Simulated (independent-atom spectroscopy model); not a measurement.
Model calculation of the angle-resolved photoelectron peak ratio of a uniform film on a substrate, with effective attenuation lengths from TPP-2M inelastic mean free paths (nominal band gaps) corrected for elastic scattering by the single-scattering albedo, Dirac-Hartree-Slater cross sections, magic-angle geometry in the dipole approximation. Angles are from the surface normal. Film InP (4.49 g/cm³) on GaN (6.15 g/cm³), photon energy 1253.6 eV, peaks In 3d5/2 (film) and Ga 3p3/2 (substrate).

Attenuation lengths: 1.66 nm for the film peak in the film, 2.22 nm for the substrate peak in the film and 1.76 nm in the substrate.

Q: The model is R = R∞·[1 − exp(−d/(L_f cos θ))]/exp(−d/(L_s cos θ)), with L_f and L_s the lengths of the film and substrate peaks in the film, and R∞ = 2.668 the ratio of the two bulk signals. How thick is the film?

```tsv
emission angle (°)	film/substrate ratio
0	36.8
10	38.3
20	43.8
30	56.1
40	84.2
45	113
50	164
55	271
```

A: d = 5.9 nm. At normal emission 1 − exp(−d/L_f) = 0.972 and exp(−d/L_s) = 0.0705, which gives R ≈ 36.8.
